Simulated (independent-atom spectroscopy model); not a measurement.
Calculated: specular X-ray reflectivity by Parratt recursion with Névot-Croce roughness and Henke factors; no beam divergence or background; θ is the grazing angle of incidence, not 2θ. Photon energy 17479.3 eV (λ = 0.7093 Å).

Q: A film of Au lies on SiO₂ (density 2.2 g/cm³, roughness 0.61 nm). What thickness, density and surface roughness give this curve?

(θ (°), log₁₀ R): (0.090, -0.04), (0.130, -0.07), (0.170, -0.10), (0.210, -0.18), (0.250, -0.42), (0.290, -1.34), (0.330, -1.52), (0.370, -1.45), (0.410, -2.02), (0.450, -2.98), (0.490, -2.32), (0.530, -2.32), (0.570, -2.81), (0.610, -3.76), (0.650, -3.16), (0.690, -3.03), (0.730, -3.34), (0.770, -4.13), (0.810, -4.06), (0.850, -3.75), (0.890, -3.87), (0.930, -4.38), (0.970, -4.89), (1.010, -4.54), (1.050, -4.49), (1.090, -4.78), (1.130, -5.32), (1.170, -5.36), (1.210, -5.19), (1.250, -5.31), (1.290, -5.69), (1.330, -6.05), (1.370, -5.97), (1.410, -5.97), (1.450, -6.19), (1.490, -6.56), (1.530, -6.72), (1.570, -6.71), (1.610, -6.83), (1.650, -7.10), (1.690, -7.38), (1.730, -7.48), (1.770, -7.55), (1.810, -7.74), (1.850, -8.01), (1.890, -8.22), (1.930, -8.33), (1.970, -8.47), (2.010, -8.69), (2.050, -8.93)

A: The curve was made with thickness 10.9 nm, density 16.68 g/cm³ and roughness 0.48 nm. In a fit the fringe spacing fixes the thickness, the fringe contrast, and the critical angle where the film's is the higher one, the density, and the decay at high angle the roughness. Three successive clear minima on this grid, from 0.97° to 1.33°, give λ/(2Δsin θ) ≈ 11 nm without a refraction correction.
